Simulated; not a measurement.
Input:

NiO:
```cif
data_Ni2O2
_chemical_formula_sum 'O2 Ni2'
_space_group_name_H-M_alt 'P 1'
_space_group_IT_number 1
_cell_length_a 5.11557
_cell_length_b 5.11557
_cell_length_c 5.11557
_cell_angle_alpha 33.761
_cell_angle_beta 33.761
_cell_angle_gamma 33.761
loop_
_space_group_symop_operation_xyz
  'x, y, z'
loop_
_atom_site_label
_atom_site_type_symbol
_atom_site_fract_x
_atom_site_fract_y
_atom_site_fract_z
_atom_site_occupancy
O1 O 0.75000 0.75000 0.75000 1
Ni1 Ni 0.00000 0.00000 0.00000 1
O2 O 0.25000 0.25000 0.25000 1
Ni2 Ni 0.50000 0.50000 0.50000 1
```
Starting moments (μB, in the order of the atoms O Ni O Ni): 0.0 1.3 0.0 -1.3.

This is the PBE-relaxed structure.

Question: All from the unnamed program at the PBE level (PAW), unless another level is named. Give the smallest direct gap on the standard path.

Answer: 1.12 eV.

Question: Next, the electron effective mass?

Answer: 0.90, 0.97, 0.97 mₑ (principal values).

Question: Predict the hole effective mass.

Answer: 0.60, 1.0, 8.0 mₑ (principal values).

Question: Next, the band gap?

Answer: 0.94 eV (indirect).

Question: Predict the weight of the conduction-edge state by species (Voronoi cells).

Answer: Ni 86 %, O 14 %.

Question: Next, the weight of the valence-edge state by species (Voronoi cells)?

Answer: Ni 65 %, O 35 %.

Space group R-3m (nearly rock salt). The cell lies within 0.08 Å of space group Fm-3m (rock salt), so the lower symmetry may be a remainder of the relaxation or due to the spin order. The PBE relaxation kept the symmetry of its start, as lowered by the spin order; of distortions, only those at the zone centre were tested. Magnetic state: antiferromagnetic, chosen from 3 collinear starts compared on coarse meshes (ties went to the first, and starts can fall back to one state), not a proven ground state. Textbook magnetic order: antiferromagnetic. No Hubbard U is applied.

Potentials: the later of the program's two PAW sets.
